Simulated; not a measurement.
Geometry optimisation: input, command and trajectory.

```yaml
crystal:
  lattice:
    - [0.0, 3.5285047672, 3.5285047672]
    - [3.5285047672, 0.0, 3.5285047672]
    - [3.7687433897, 3.7687433897, -0.2402386224]
  atoms:
    - { symbol: Na, position: [0.7512075793, 0.7512075793, 0.7463772622] }
    - { symbol: Na, position: [0.4987924207, 0.4987924207, 0.5036227378] }
    - { symbol: Pt, position: [0.125, 0.125, 0.125] }
    - { symbol: Pt, position: [0.625, 0.125, 0.125] }
    - { symbol: Pt, position: [0.125, 0.125, 0.625] }
    - { symbol: Pt, position: [0.125, 0.625, 0.125] }
basis:
  ecutwfc: 500
kpoints:
  mp_grid: { grid: [8, 8, 8] }
hamiltonian:
  xc: r2scan
scf:
  occupations: { method: gaussian, width: 0.1 }
output:
  forces: true
  stress: true
  eigenvalues: true
relax:
  adjacent_minimum: "off"
  f_tol: 0.008
  max_steps: 40
  cell: { stress_tol: 0.015, fix: [a, b, gamma] }
```

```bash
dft run input.yaml --threads 1 --pin off --max-ram 2560MiB --backend cpu --events-out ev --progress --plain --runs-dir out
```

Level of theory: DFT r2SCAN, scalar-relativistic, plane waves, PAW.

Of 6 frames 5 are shown, positions in Å and forces in eV/Å; the SCF threshold varies from step to step. Steps run on the plane waves of an earlier cell, with a Pulay correction in the pressure. The basis is chosen afresh for the last frame, the zero of the energies, and at times for earlier ones too; energy and pressure can step there, also at an unchanged geometry. Where two frames share a geometry here, they differ by under 2 meV/atom and 0.3 GPa.

```xyz
6
Lattice="0.0000 3.5285 3.5285 3.5285 0.0000 3.5285 3.7687 3.7687 -0.2402" Properties=species:S:1:pos:R:3:forces:R:3 pbc="T T T" step=1 free_energy_over_end_meV_per_atom=0.18 pressure_GPa=17.40
Na    5.4635    5.4635    5.1220   -0.0188   -0.0188    0.0188
Na    3.6580    3.6580    3.3990    0.0188    0.0188   -0.0188
Pt    0.9122    0.9122    0.8521    0.0000    0.0000    0.0000
Pt    0.9122    2.6764    2.6163    0.0000    0.0000    0.0000
Pt    2.7965    2.7965    0.7320    0.0000    0.0000    0.0000
Pt    2.6764    0.9122    2.6163    0.0000    0.0000    0.0000
6
Lattice="0.0000 3.5285 3.5285 3.5285 0.0000 3.5285 3.7828 3.7828 -0.2543" Properties=species:S:1:pos:R:3:forces:R:3 pbc="T T T" step=2 free_energy_over_end_meV_per_atom=0.11 pressure_GPa=16.44
Na    5.4675    5.4675    5.1180    0.0047    0.0047   -0.0047
Na    3.6716    3.6716    3.3854   -0.0047   -0.0047    0.0047
Pt    0.9139    0.9139    0.8503    0.0000    0.0000    0.0000
Pt    0.9139    2.6782    2.6146    0.0000    0.0000    0.0000
Pt    2.8053    2.8053    0.7232    0.0000    0.0000    0.0000
Pt    2.6782    0.9139    2.6146    0.0000    0.0000    0.0000
6
Lattice="0.0000 3.5285 3.5285 3.5285 0.0000 3.5285 3.7767 3.7767 -0.2482" Properties=species:S:1:pos:R:3:forces:R:3 pbc="T T T" step=3 free_energy_over_end_meV_per_atom=0.02 pressure_GPa=16.85
Na    5.4644    5.4644    5.1211   -0.0005   -0.0005    0.0005
Na    3.6671    3.6671    3.3899    0.0005    0.0005   -0.0005
Pt    0.9132    0.9132    0.8511    0.0000    0.0000    0.0000
Pt    0.9132    2.6774    2.6154    0.0000    0.0000    0.0000
Pt    2.8015    2.8015    0.7270    0.0000    0.0000    0.0000
Pt    2.6774    0.9132    2.6154    0.0000    0.0000    0.0000
6
Lattice="0.0000 3.5285 3.5285 3.5285 0.0000 3.5285 3.7767 3.7767 -0.2482" Properties=species:S:1:pos:R:3:forces:R:3 pbc="T T T" step=4 free_energy_over_end_meV_per_atom=0.00 pressure_GPa=16.85
Na    5.4644    5.4644    5.1211   -0.0005   -0.0005    0.0005
Na    3.6671    3.6671    3.3899    0.0005    0.0005   -0.0005
Pt    0.9132    0.9132    0.8511    0.0000    0.0000    0.0000
Pt    0.9132    2.6774    2.6154    0.0000    0.0000    0.0000
Pt    2.8015    2.8015    0.7270    0.0000    0.0000    0.0000
Pt    2.6774    0.9132    2.6154    0.0000    0.0000    0.0000
6
Lattice="0.0000 3.5285 3.5285 3.5285 0.0000 3.5285 3.7766 3.7766 -0.2481" Properties=species:S:1:pos:R:3:forces:R:3 pbc="T T T" step=6 free_energy_over_end_meV_per_atom=0.00 pressure_GPa=16.86
Na    5.4642    5.4642    5.1214   -0.0001   -0.0001    0.0001
Na    3.6672    3.6672    3.3898    0.0001    0.0001   -0.0001
Pt    0.9131    0.9131    0.8511    0.0000    0.0000    0.0000
Pt    0.9131    2.6774    2.6154    0.0000    0.0000    0.0000
Pt    2.8014    2.8014    0.7271    0.0000    0.0000    0.0000
Pt    2.6774    0.9131    2.6154    0.0000    0.0000    0.0000
```

The run took 4 min on 1 thread of Arm Neoverse V1 (shared host), peak memory 0.83 GiB.

Spin–orbit coupling is left out, which can shift energies with elements as heavy as these.